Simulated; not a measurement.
Input file for the program:

Input:
```yaml
crystal:
  lattice:
    - [4.8485853678, 0.0, 0.0]
    - [-2.4242926839, 4.1989981009, 0.0]
    - [0.0, 0.0, 4.4928839849]
  atoms:
    - { symbol: V, position: [0.6643413186, 0.0, 0.7528413286] }
    - { symbol: V, position: [0.3356586814, 0.0, 0.2471586714] }
    - { symbol: V, position: [0.0, 0.6643413186, 0.7528413286] }
    - { symbol: V, position: [0.0, 0.3356586814, 0.2471586714] }
    - { symbol: V, position: [0.3356586814, 0.3356586814, 0.7528413286] }
    - { symbol: V, position: [0.6643413186, 0.6643413186, 0.2471586714] }
    - { symbol: N, position: [0.0, 0.0, 0.0] }
    - { symbol: N, position: [0.3333333333, 0.6666666667, 0.5] }
    - { symbol: N, position: [0.6666666667, 0.3333333333, 0.5] }
kpoints:
  mp_grid: { grid: [10, 10, 9] }
basis: { xc_grid: 2 }
hamiltonian:
  xc: pbesol
  pseudopotentials: { kind: paw }
scf:
  occupations: { method: gaussian, width: 0.05 }
relax:
  f_tol: 0.002
  max_steps: 60
  cell: { stress_tol: 0.03 }
output: { eigenvalues: true }
```

Output (shortened):

```
Pseudopotential: V, paw, valence charge 13
Pseudopotential: N, paw, valence charge 5
Functional definition: PBEsol
Crystal: 9 atoms, lattice volume = 91.472 Å³
Basis set: ecut = 420 eV, 1749 PW (Γ), exchange–correlation on 72×72×64 points (8 copies of the dense FFT grid, shifted against one another)
Bands: 56, of which v1, the nominal top of the filled ones, is band 47 counted from 1 (46 counted from 0)
Symmetry: 12 space group operations
Space group: P-31m (ITA 162), of the structure as read, at distance tolerance 4.5e-5 Å
k-points: 102 of 900
SCF iter   1: F=—  HF=-18457.289657 eV  |F-HF|=—  |Δ(HF+E_count)|=         —  Δρ=1.36e-2  dr2=1.29e-1  ethr=1.77e-3  ⟨swp⟩=5.9  Hψ=19355  notcnv=0
preconditioner: auto → Kerker (q_TF=auto, 2.736 Å⁻¹)
SCF iter   2: F=—  HF=-18457.253855 eV  |F-HF|=—  |Δ(HF+E_count)|=   3.58e-2  Δρ=5.64e-3  dr2=2.48e-2  ethr=1.38e-4  ⟨swp⟩=2.0  Hψ=9259  notcnv=0  defer=300
SCF iter   3: F=—  HF=-18457.247387 eV  |F-HF|=—  |Δ(HF+E_count)|=   6.47e-3  Δρ=1.27e-3  dr2=1.62e-3  ethr=2.67e-5  ⟨swp⟩=2.0  Hψ=7734  notcnv=0  defer=300
SCF iter   4: F=—  HF=-18457.247084 eV  |F-HF|=—  |Δ(HF+E_count)|=   3.04e-4  Δρ=4.56e-4  dr2=2.45e-4  ethr=1.74e-6  ⟨swp⟩=2.0  Hψ=7336  notcnv=0  defer=300
SCF iter   5: F=—  HF=-18457.247026 eV  |F-HF|=—  |Δ(HF+E_count)|=   5.73e-5  Δρ=1.44e-4  dr2=2.22e-5  ethr=2.63e-7  ⟨swp⟩=2.0  Hψ=7711  notcnv=0  defer=300
SCF iter   6: F=—  HF=-18457.247042 eV  |F-HF|=—  |Δ(HF+E_count)|=   1.53e-5  Δρ=3.60e-5  dr2=1.62e-6  ethr=2.39e-8  ⟨swp⟩=2.0  Hψ=7561  notcnv=0  defer=300
SCF iter   7: F=—  HF=-18457.247042 eV  |F-HF|=—  |Δ(HF+E_count)|=   8.03e-9  Δρ=2.08e-5  dr2=3.15e-7  ethr=1.74e-9  ⟨swp⟩=2.0  Hψ=7599  notcnv=0  defer=300
SCF iter   8: F=-18457.247041 eV  HF=-18457.247041 eV  |F-HF|=4.61e-9  |Δ(HF+E_count)|=   7.09e-8  Δρ=3.45e-6  dr2=9.38e-9  ethr=1.08e-10  ⟨swp⟩=9.3  Hψ=21040  notcnv=0
SCF 1 converged in 8 iterations: F = -18457.247041 eV  dr2 = 9.38e-9
relax step   1: F+E_penalty+E_count = -18457.24704146 eV  Δ(F+E_penalty+E_count) = +0.000e0 eV  max|allowed force component| = 4.536e-3 eV/Å  Δτ_max = 0.0000 Å  P = -0.025 GPa  Ω = 91.472 Å³  (8 SCF iters, dr2 threshold 1.00e-7 eV, accepted)
Crystal: 9 atoms, lattice volume = 91.463 Å³
iter 1 solved again at ethr=9.13e-9 eV; its pass at ethr=3.10e-3 eV (dr2=8.49e-6 eV) is discarded
SCF iter   1: F=—  HF=-18457.247054 eV  |F-HF|=—  |Δ(HF+E_count)|=         —  Δρ=8.92e-5  dr2=8.18e-6  ethr=9.13e-9  ⟨swp⟩=2.1  Hψ=25848  notcnv=0
preconditioner: auto → Kerker (q_TF=auto, 2.736 Å⁻¹)
SCF iter   2: F=—  HF=-18457.247078 eV  |F-HF|=—  |Δ(HF+E_count)|=   2.42e-5  Δρ=4.66e-5  dr2=2.41e-6  ethr=8.80e-9  ⟨swp⟩=2.0  Hψ=6372  notcnv=0
SCF iter   3: F=—  HF=-18457.247078 eV  |F-HF|=—  |Δ(HF+E_count)|=   6.88e-7  Δρ=1.22e-5  dr2=2.55e-7  ethr=2.59e-9  ⟨swp⟩=2.0  Hψ=6877  notcnv=0
iter 4 did not close the SCF: its close was put off for the readings that it lacked (scf_convergence_deferred on its scf_iter line)
SCF iter   4: F=-18457.247078 eV  HF=-18457.247078 eV  |F-HF|=5.22e-9  |Δ(HF+E_count)|=   7.12e-8  Δρ=2.96e-6  dr2=8.65e-9  ethr=2.74e-10  ⟨swp⟩=2.0  Hψ=7783  notcnv=0
iter 5 did not close the SCF: its close was put off for the readings that it lacked (scf_convergence_deferred on its scf_iter line)
SCF iter   5: F=-18457.247078 eV  HF=-18457.247078 eV  |F-HF|=9.50e-10  |Δ(HF+E_count)|=   1.48e-9  Δρ=1.24e-6  dr2=1.18e-9  ethr=9.30e-12  ⟨swp⟩=2.0  Hψ=7961  notcnv=0
SCF iter   6: F=-18457.247078 eV  HF=-18457.247078 eV  |F-HF|=1.09e-10  |Δ(HF+E_count)|=  2.29e-10  Δρ=3.45e-7  dr2=1.27e-10  ethr=1.27e-12  ⟨swp⟩=1.4  Hψ=14186  notcnv=0
SCF 2 converged in 6 iterations: F = -18457.247078 eV  dr2 = 1.27e-10
relax step   2: F+E_penalty+E_count = -18457.24707770 eV  Δ(F+E_penalty+E_count) = -3.624e-5 eV  max|allowed force component| = 1.325e-3 eV/Å  Δτ_max = 0.0001 Å  P =  0.000 GPa  Ω = 91.463 Å³  energy of the carried Pulay correction = +2.073e-5 eV  (6 SCF …
Crystal: 9 atoms, lattice volume = 91.463 Å³
iter 1 solved again at ethr=3.19e-7 eV; its pass at ethr=3.10e-3 eV (dr2=2.97e-4 eV) is discarded
SCF iter   1: F=—  HF=-18457.247025 eV  |F-HF|=—  |Δ(HF+E_count)|=         —  Δρ=2.57e-6  dr2=2.38e-9  ethr=3.19e-7  ⟨swp⟩=3.2  Hψ=32757  notcnv=0
preconditioner: auto → Kerker (q_TF=auto, 2.736 Å⁻¹)
SCF iter   2: F=—  HF=-18457.247051 eV  |F-HF|=—  |Δ(HF+E_count)|=   2.60e-5  Δρ=1.66e-6  dr2=1.14e-9  ethr=2.56e-12  ⟨swp⟩=3.7  Hψ=12998  notcnv=0
SCF iter   3: F=—  HF=-18457.247051 eV  |F-HF|=—  |Δ(HF+E_count)|=  2.55e-11  Δρ=1.09e-6  dr2=3.25e-10  ethr=1.22e-12  ⟨swp⟩=2.2  Hψ=6816  notcnv=0
SCF iter   4: F=—  HF=-18457.247051 eV  |F-HF|=—  |Δ(HF+E_count)|=  1.60e-10  Δρ=3.71e-7  dr2=1.02e-10  ethr=1.00e-12  ⟨swp⟩=2.0  Hψ=7706  notcnv=0
iter 5 did not close the SCF: its close was put off for the readings that it lacked (scf_convergence_deferred on its scf_iter line)
SCF iter   5: F=-18457.247051 eV  HF=-18457.247051 eV  |F-HF|=1.46e-11  |Δ(HF+E_count)|=  1.46e-11  Δρ=1.70e-7  dr2=2.12e-11  ethr=1.00e-12  ⟨swp⟩=1.0  Hψ=5712  notcnv=0
iter 6 did not close the SCF: its close was put off for the readings that it lacked (scf_convergence_deferred on its scf_iter line)
SCF iter   6: F=-18457.247051 eV  HF=-18457.247051 eV  |F-HF|=0.00e0  |Δ(HF+E_count)|=  7.28e-12  Δρ=5.00e-8  dr2=1.88e-12  ethr=1.00e-12  ⟨swp⟩=1.0  Hψ=5712  notcnv=0
iter 7 did not close the SCF: its close was put off for the readings that it lacked (scf_convergence_deferred on its scf_iter line)
SCF iter   7: F=-18457.247051 eV  HF=-18457.247051 eV  |F-HF|=7.28e-12  |Δ(HF+E_count)|=    0.00e0  Δρ=1.52e-8  dr2=1.35e-13  ethr=1.00e-12  ⟨swp⟩=1.0  Hψ=5712  notcnv=0
iter 8 did not close the SCF: its close was put off for the readings that it lacked (scf_convergence_deferred on its scf_iter line)
SCF iter   8: F=-18457.247051 eV  HF=-18457.247051 eV  |F-HF|=0.00e0  |Δ(HF+E_count)|=    0.00e0  Δρ=6.80e-9  dr2=3.16e-14  ethr=1.00e-12  ⟨swp⟩=1.0  Hψ=5712  notcnv=0
SCF iter   9: F=-18457.247051 eV  HF=-18457.247051 eV  |F-HF|=3.64e-12  |Δ(HF+E_count)|=  7.28e-12  Δρ=1.93e-9  dr2=2.85e-15  ethr=1.00e-12  ⟨swp⟩=2.0  Hψ=11975  notcnv=0
SCF 3 converged in 9 iterations: F = -18457.247051 eV  dr2 = 2.85e-15
relax step   3: F+E_penalty+E_count = -18457.24705065 eV  Δ(F+E_penalty+E_count) = +2.705e-5 eV  max|allowed force component| = 1.323e-3 eV/Å  Δτ_max = 0.0000 Å  P = -0.001 GPa  Ω = 91.463 Å³  stress off target by 4.69e-3 GPa  SCF on the basis re-selected at …
basis re-selected at this cell: Δ(F+E_penalty+E_count) = +2.705e-5 eV, ΔP =  0.000 GPa vs the last step
the relaxation is at rest under the 12 symmetry operations that the run kept from its start: a minimum is not shown …
SCF converged after 9 iterations
Stability not checked: this state was not tested for a lower state beside it, because too few of the mixer's solves of this state at the end of the SCF gave a …
Free energy (F): -18457.247051 eV
Harris-Foulkes:  -18457.247051 eV  (|F-HF|=3.64e-12)
Internal energy: -18457.240221 eV  (E = F + TS)
E sigma→0 (E₀):  -18457.243636 eV
Entropy (-TS):   -0.006829 eV (-0.759 meV/atom)
Fermi energy:    17.773952 eV
--- Per-component energies (eV) ---
  E_band       = -740.637092
  E_kinetic    = 2426.891173
  E_local      = -5684.606454  (includes V_loc(G=0)·N_el)
  E_nonlocal   = -135.171744
  E_hartree    = 2559.061588
  E_xc         = -962.864816
  E_vxc        = -1227.258345  (∫ρ·V_xc dr)
  E_paw        = -6884.139005  (= ΣΔE_a)
  E_vpaw       = -1238.616942  (= ΣTr[D̂ρ^β])
  E_aug_tail   = 0.002047  (compensation charges beyond the density's cutoff)
  E_ewald      = -9777.395382
  E_core_change = 0.982371  (= ΣΔE_core)
  E_smearing   = -0.006829  (= −TS)
  E_closure    =  0.000000  (closes the sum)
  Σ components = -18457.247051   (vs F -18457.247051, Δ=0.00e0)
  [band-id]    e_kinetic+e_local+e_nonlocal+2·e_hartree+e_vxc+e_vpaw+e_augmentation_tail = -740.637089   (vs E_band -740.637092, Δ=3.02e-6)
--- Forces (eV/Å), atoms counted from 1 ---
  atom   1  V      0.00132340     0.00000000     0.00058322
  atom   2  V     -0.00132340     0.00000000    -0.00058322
  atom   3  V     -0.00066170     0.00114610     0.00058322
  atom   4  V      0.00066170    -0.00114610    -0.00058322
  atom   5  V     -0.00066170    -0.00114610     0.00058322
  atom   6  V      0.00066170     0.00114610    -0.00058322
  atom   7  N      0.00000000     0.00000000     0.00000000
  atom   8  N      0.00000000     0.00000000     0.00000000
  atom   9  N      0.00000000     0.00000000     0.00000000
  max |Σ_I F_I| component: 3.23e-17 eV/Å
--- Stress (GPa, compression-positive) ---
       -0.003478       0.000000       0.000000
        0.000000      -0.003478       0.000000
        0.000000       0.000000       0.004694
  P = ⅓ Tr σ = -0.0008 GPa (-0.008 kbar)
--- Band table (eV; the first three rows and the last of 102) ---
  k-point 0: bands = ["-46.5865", "-46.4511", "-46.4320", "-46.4320", "-46.4287", "-46.4287", "-21.0974", "-20.8082", "-20.6595", "-20.6595", "-20.6559", "-20.6559", "-20.5422", "-20.5222", "-20.5204", "-20.4566", "-20.4566", "-20.4302", "-20.4302", …
  k-point 1: bands = ["-46.5825", "-46.4552", "-46.4321", "-46.4321", "-46.4286", "-46.4286", "-21.0778", "-20.8006", "-20.7321", "-20.7321", "-20.5894", "-20.5894", "-20.5501", "-20.5372", "-20.5095", "-20.4909", "-20.4909", "-20.3950", "-20.3950", …
  k-point 2: bands = ["-46.5709", "-46.4670", "-46.4323", "-46.4323", "-46.4284", "-46.4284", "-21.0220", "-20.7982", "-20.7982", "-20.7790", "-20.5786", "-20.5734", "-20.5734", "-20.5726", "-20.4893", "-20.4893", "-20.4804", "-20.3594", "-20.3594", …
  k-point 101: bands = ["-46.5088", "-46.4914", "-46.4893", "-46.4269", "-46.4231", "-46.4205", "-20.9497", "-20.8106", "-20.7941", "-20.7026", "-20.6735", "-20.6723", "-20.6322", "-20.5497", "-20.4492", "-20.3834", "-20.3791", "-20.3637", "-20.2949", …
--- Relaxed structure (2 steps of the walk, 2 accepted, 1 SCFs on fresh bases) ---
  F+E_penalty+E_count = -18457.24705065 eV   max|allowed force component| = 1.323e-3 eV/Å   (the final SCF, on the basis selected at the relaxed cell)
  cell:  # Å, volume = 91.4631 Å³
    - [4.849286421321592, 0.0, 0.0]
    - [-2.424643210660796, 4.199605231091427, 0.0]
    - [0.0, 0.0, 4.491169452617727]
  atoms:
    - { symbol: V, position: [0.6643491569488779, -6.948296849973024e-70, 0.752871710602279] }
    - { symbol: V, position: [0.33565084305112214, -2.2807613708685542e-70, 0.24712828939772105] }
    - { symbol: V, position: [0.0, 0.6643491569488779, 0.752871710602279] }
    - { symbol: V, position: [0.0, 0.33565084305112214, 0.24712828939772105] }
    - { symbol: V, position: [0.33565084305112214, 0.33565084305112214, 0.752871710602279] }
    - { symbol: V, position: [0.6643491569488779, 0.6643491569488779, 0.24712828939772105] }
    - { symbol: N, position: [0.0, 0.0, 0.0] }
    - { symbol: N, position: [0.33333333333333326, 0.6666666666666666, 0.5] }
    - { symbol: N, position: [0.6666666666666667, 0.3333333333333333, 0.5] }
```

Cost: roughly 110 core-seconds on shared cores.

The first step of the workflow began from a Materials Project structure, measured or hypothetical; the Crystallography Open Database copy checked does not list it. Whether it is the stable phase at ambient conditions was not checked. The cell was relaxed with PBEsol under the symmetry of its start; whether a distortion lowers the energy is not shown. No spin polarisation was allowed.

Potentials: the later of the program's two PAW sets.

The program is a plane-wave DFT code.
